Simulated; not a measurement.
Li2HfN2 in space group P-3m1 (No. 164; Li on 2d, Hf on 1a, N on 2d) under volume change, r²SCAN in a plane-wave PAW code, shape and atoms relaxed at each volume.

```
V (Å³/atom)  E − E(relaxed) (meV/atom)  P (GPa)  gap on the k-mesh (eV)
-----------  -------------------------  -------  ----------------------
8.996                             42.7    16.91                    2.24
9.292                             17.7    10.24                    2.26
9.589                              4.1     4.62                    2.27
9.885                              0.0    -0.02                    2.28
10.182                             3.6    -3.77                    2.28
10.478                            13.4    -6.59                    2.28
10.775                            27.3    -8.29                    2.28
```

Task: What does a third-order Birch–Murnaghan fit to the pressures P(V) give for V₀, B₀ and B′?

Result: V₀ = 9.88 Å³/atom, B₀ = 133 GPa, B′ = 6.7.

The workflow started from a Materials Project entry (that database holds measured and hypothetical structures alike); the Crystallography Open Database copy checked does not list it. Its standing as an ambient phase is unchecked. The r²SCAN relaxation kept the symmetry of its start; its stability against distortions is not shown here. The run is not spin-polarised. Scalar-relativistic: spin–orbit coupling is off unless named, which matters more the heavier the elements.

Potentials: the later of the program's two PAW sets.
